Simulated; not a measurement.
Input file for the program:

Input:
```yaml
crystal:
  lattice:
    - [4.4649279679, 0.0, 0.0]
    - [-2.232463984, 3.8667410463, 0.0]
    - [0.0, 0.0, 6.421766]
  atoms:
    - { symbol: V, position: [0.5, 0.0, 0.0], spin: 2.0 }
    - { symbol: V, position: [0.5, 0.5, 0.3333333333], spin: 2.0 }
    - { symbol: V, position: [0.0, 0.5, 0.6666666667], spin: 2.0 }
    - { symbol: Si, position: [0.16559, 0.33118, 0.0], spin: 0.0 }
    - { symbol: Si, position: [0.83441, 0.16559, 0.3333333333], spin: 0.0 }
    - { symbol: Si, position: [0.66882, 0.83441, 0.6666666667], spin: 0.0 }
    - { symbol: Si, position: [0.83441, 0.66882, 0.0], spin: 0.0 }
    - { symbol: Si, position: [0.16559, 0.83441, 0.3333333333], spin: 0.0 }
    - { symbol: Si, position: [0.33118, 0.16559, 0.6666666667], spin: 0.0 }
kpoints:
  mp_grid: { grid: [6, 6, 4] }
basis: { xc_grid: 2 }
hamiltonian:
  xc: pbe
  pseudopotentials: { kind: paw }
magnetization: { spin_polarized: true }
scf:
  occupations: { method: gaussian, width: 0.05 }
relax:
  f_tol: 0.02
  max_steps: 150
  cell: {}
output: { eigenvalues: true, populations: true }
```

Output (shortened):

```
Pseudopotential: V, paw, valence charge 13
Pseudopotential: Si, paw, valence charge 4
Functional definition: PBE
Crystal: 9 atoms, lattice volume = 110.870 Å³
Basis set: ecut = 420 eV, 2151 PW (Γ), exchange–correlation on 60×60×90 points (8 copies of the dense FFT grid, shifted against one another)
Bands: 44, of which v1, the nominal top of the filled ones, is band 32 counted from 1 (31 counted from 0)
Symmetry: 12 space group operations
Space group: P6222 (ITA 180), of the structure as read, at distance tolerance 4.8e-5 Å
k-points: 21 of 144 (time reversal used)
Starting moments: Σ|m| = 6 μB on 3 of 9 sites
Mixer restart at iter 1: flushing history
spin=Collinear: Kerker preconditioning applied to the charge; magnetization (m = ρ↑ − ρ↓) channel mixes plain (no charge-response kernel on spin).
Mixer restart at iter 5: flushing history
WARN: the starting moments were not kept: the SCF closed with an absolute magnetisation of 6.1e-6 μB, where they sum to 6 μB in size (3 sites) …
SCF 1 converged in 14 iterations: F = -12556.303746 eV  dr2 = 7.67e-12
relax step   1: F+E_penalty+E_count = -12556.30374618 eV  Δ(F+E_penalty+E_count) = +0.000e0 eV  max|allowed force component| = 2.542e-1 eV/Å  Δτ_max = 0.0000 Å  P = +6.339 GPa  Ω = 110.870 Å³  (14 SCF iters, dr2 threshold 1.00e-7 eV, accepted)
Crystal: 9 atoms, lattice volume = 113.951 Å³
Basis set: ecut = 420 eV, 2223 PW (Γ), exchange–correlation on 60×60×90 points (8 copies of the dense FFT grid, shifted against one another)
Starting moments: Σ|m| = 6 μB on 3 of 9 sites; this step starts from the density that it was given
spin=Collinear: Kerker preconditioning applied to the charge; magnetization (m = ρ↑ − ρ↓) channel mixes plain (no charge-response kernel on spin).
the starting moments were not kept: the SCF closed with an absolute magnetisation of 1.3e-5 μB, where they sum to 6 μB in size (3 sites) …
SCF 2 converged in 10 iterations: F = -12556.443739 eV  dr2 = 4.72e-10
relax step   2: F+E_penalty+E_count = -12556.44373937 eV  Δ(F+E_penalty+E_count) = -1.400e-1 eV  max|allowed force component| = 1.018e-1 eV/Å  Δτ_max = 0.0111 Å  P = +1.302 GPa  Ω = 113.951 Å³  energy of the carried Pulay correction = -1.017e-3 eV  (10 SCF …
Crystal: 9 atoms, lattice volume = 114.801 Å³
Basis set: ecut = 420 eV, 2247 PW (Γ), exchange–correlation on 60×60×90 points (8 copies of the dense FFT grid, shifted against one another)
spin=Collinear: Kerker preconditioning applied to the charge; magnetization (m = ρ↑ − ρ↓) channel mixes plain (no charge-response kernel on spin).
the starting moments were not kept: the SCF closed with an absolute magnetisation of 1.1e-4 μB, where they sum to 6 μB in size (3 sites) …
SCF 3 converged in 9 iterations: F = -12556.453617 eV  dr2 = 1.73e-8
relax step   3: F+E_penalty+E_count = -12556.45361749 eV  Δ(F+E_penalty+E_count) = -9.878e-3 eV  max|allowed force component| = 2.153e-2 eV/Å  Δτ_max = 0.0062 Å  P = +0.112 GPa  Ω = 114.801 Å³  energy of the carried Pulay correction = -1.292e-3 eV  (9 SCF …
Crystal: 9 atoms, lattice volume = 114.884 Å³
spin=Collinear: Kerker preconditioning applied to the charge; magnetization (m = ρ↑ − ρ↓) channel mixes plain (no charge-response kernel on spin).
the starting moments were not kept: the SCF closed with an absolute magnetisation of 1.7e-5 μB, where they sum to 6 μB in size (3 sites) …
SCF 4 converged in 8 iterations: F = -12556.453784 eV  dr2 = 1.43e-8
relax step   4: F+E_penalty+E_count = -12556.45378381 eV  Δ(F+E_penalty+E_count) = -1.663e-4 eV  max|allowed force component| = 5.352e-4 eV/Å  Δτ_max = 0.0016 Å  P = +0.011 GPa  Ω = 114.884 Å³  energy of the carried Pulay correction = -1.319e-3 eV  (8 SCF …
Crystal: 9 atoms, lattice volume = 114.884 Å³
Basis set: ecut = 420 eV, 2247 PW (Γ), exchange–correlation on 64×64×90 points (8 copies of the dense FFT grid, shifted against one another)
spin=Collinear: Kerker preconditioning applied to the charge; magnetization (m = ρ↑ − ρ↓) channel mixes plain (no charge-response kernel on spin).
the starting moments were not kept: the SCF closed with an absolute magnetisation of 2.0e-6 μB, where they sum to 6 μB in size (3 sites) …
SCF 5 converged in 8 iterations: F = -12556.455370 eV  dr2 = 1.58e-11
relax step   5: F+E_penalty+E_count = -12556.45536969 eV  Δ(F+E_penalty+E_count) = -1.586e-3 eV  max|allowed force component| = 5.365e-4 eV/Å  Δτ_max = 0.0000 Å  P = +0.025 GPa  Ω = 114.884 Å³  stress off target by 3.11e-2 GPa  SCF on the basis re-selected at …
the relaxation's final electronic state is not compared with the one that a single-point calculation of its input finds at the relaxed geometry …
SCF converged after 8 iterations
Magnetization:  0.0000 μB (31.5000 up, 31.5000 down)
Absolute magnetization: 0.0000 μB (∫|ρ↑−ρ↓|, with the PAW one-centre terms)
Spin contamination: 0.0000 ħ² per cell (⟨S²⟩ above its minimum at these occupations)
Per-site moments (μB) at R_I (Å): [(-5.206301028731632e-7, 1.03414911944184), (-5.206301027247833e-7, 1.03414911944184), (-5.206301028650048e-7, 1.03414911944184), (9.93004988866789e-9, 1.0250609116207519), (9.930050029241527e-9, 1.0250609116207514), …
Free energy (F): -12556.455370 eV
Harris-Foulkes:  -12556.455370 eV  (|F-HF|=1.27e-11)
Internal energy: -12556.447230 eV  (E = F + TS)
E sigma→0 (E₀):  -12556.451300 eV
Entropy (-TS):   -0.008140 eV (-0.904 meV/atom)
Fermi energy:    14.068476 eV
--- Per-component energies (eV) ---
  E_band       = -356.624395
  E_kinetic    = 1275.734172
  E_local      = -3838.518267  (includes V_loc(G=0)·N_el)
  E_nonlocal   = 13.718737
  E_hartree    = 1798.673205
  E_xc         = -735.118663
  E_vxc        = -793.834177  (∫ρ·V_xc dr)
  E_paw        = -6416.049937  (= ΣΔE_a)
  E_vpaw       = -611.071808  (= ΣTr[D̂ρ^β])
  E_aug_tail   = 0.000863  (compensation charges beyond the density's cutoff)
  E_ewald      = -4654.887339
  E_smearing   = -0.008140  (= −TS)
  E_closure    =  0.000000  (closes the sum)
  Σ components = -12556.455370   (vs F -12556.455370, Δ=0.00e0)
--- Forces (eV/Å), atoms counted from 1 ---
  atom   1  V      0.00000000     0.00000000     0.00000000
  atom   2  V      0.00000000     0.00000000     0.00000000
  atom   3  V      0.00000000     0.00000000     0.00000000
  atom   4  Si     0.00000000     0.00053655     0.00000000
  atom   5  Si    -0.00046466     0.00026827     0.00000000
  atom   6  Si    -0.00046466    -0.00026827     0.00000000
  atom   7  Si     0.00000000    -0.00053655     0.00000000
  atom   8  Si     0.00046466    -0.00026827     0.00000000
  atom   9  Si     0.00046466     0.00026827     0.00000000
  max |Σ_I F_I| component: 9.20e-17 eV/Å
--- Stress (GPa, compression-positive) ---
        0.031085       0.000000       0.000000
        0.000000       0.031085       0.000000
        0.000000       0.000000       0.013954
  P = ⅓ Tr σ = 0.0254 GPa (0.254 kbar)
--- Band table (eV; the first three rows and the last of 42) ---
  k-point 0 ↑: bands = ["-49.8767", "-49.8616", "-49.8616", "-23.8388", "-23.8388", "-23.8123", "-23.7633", "-23.7508", "-23.7508", "-23.7044", "-23.7044", "-23.6763", "0.5544", "3.8856", "3.8856", "8.0356", "8.8204", "8.8204", "8.8407", "8.8407", "10.3178", …
  k-point 1 ↑: bands = ["-49.8753", "-49.8666", "-49.8580", "-23.8556", "-23.8148", "-23.8068", "-23.7716", "-23.7705", "-23.7339", "-23.7130", "-23.6949", "-23.6788", "0.7827", "2.5138", "5.4383", "8.2154", "8.5438", "8.7752", "8.9320", "9.2045", "9.4992", …
  k-point 2 ↑: bands = ["-49.8716", "-49.8716", "-49.8566", "-23.8616", "-23.7920", "-23.7920", "-23.7897", "-23.7897", "-23.7238", "-23.7200", "-23.6857", "-23.6857", "1.4517", "1.4517", "6.6761", "7.7576", "8.4419", "8.6413", "8.6413", "9.6412", "9.6412", …
  k-point 20 ↓: bands = ["-49.8714", "-49.8641", "-49.8641", "-23.8425", "-23.8376", "-23.8376", "-23.7525", "-23.7525", "-23.7394", "-23.7011", "-23.7011", "-23.6882", "3.5078", "3.5078", "3.8590", "5.0974", "5.0974", "6.5823", "9.2972", "9.8032", "9.8032", …
--- Relaxed structure (4 steps of the walk, 4 accepted, 1 SCFs on fresh bases) ---
  F+E_penalty+E_count = -12556.45536969 eV   max|allowed force component| = 5.365e-4 eV/Å   (the final SCF, on the basis selected at the relaxed cell)
  cell:  # Å, volume = 114.8843 Å³
    - [4.562291385480742, 2.949710819366707e-11, 0.0]
    - [-2.2811456927659157, 3.9510602392784766, 0.0]
    - [0.0, 0.0, 6.373296483802815]
  atoms:
    - { symbol: V, position: [0.5, 0.0, 0.0] }
    - { symbol: V, position: [0.5, 0.5, 0.3333333333333332] }
    - { symbol: V, position: [5.551115123125783e-17, 0.49999999999999994, 0.6666666666666664] }
    - { symbol: Si, position: [0.1631439826331015, 0.3262879652662029, 0.0] }
    - { symbol: Si, position: [0.8368560173668984, 0.16314398263310145, 0.3333333333333332] }
    - { symbol: Si, position: [0.6737120347337973, 0.8368560173668986, 0.6666666666666664] }
    - { symbol: Si, position: [0.8368560173668987, 0.6737120347337971, 0.0] }
    - { symbol: Si, position: [0.16314398263310154, 0.8368560173668984, 0.3333333333333332] }
    - { symbol: Si, position: [0.32628796526620296, 0.16314398263310145, 0.6666666666666664] }
--- Löwdin populations: 9 sites ---
  site symbol       q [e]    m [muB]
     0      V     12.6226     0.0000
     1      V     12.6226     0.0000
     2      V     12.6226     0.0000
     3     Si      4.0565     0.0000
     4     Si      4.0565     0.0000
     5     Si      4.0565     0.0000
     6     Si      4.0565     0.0000
     7     Si      4.0565     0.0000
     8     Si      4.0565     0.0000
  spilling = 0.012594 (of n_electrons = 63.000000)
```

Cost: about 2.2 core-minutes (a rough figure) on shared cores.

Space group P6_222. The cell was relaxed with PBE under the symmetry of its start. The workflow began spin-polarised and lost its moments.

Potentials: the later of the program's two PAW sets.

The program is a plane-wave DFT code.
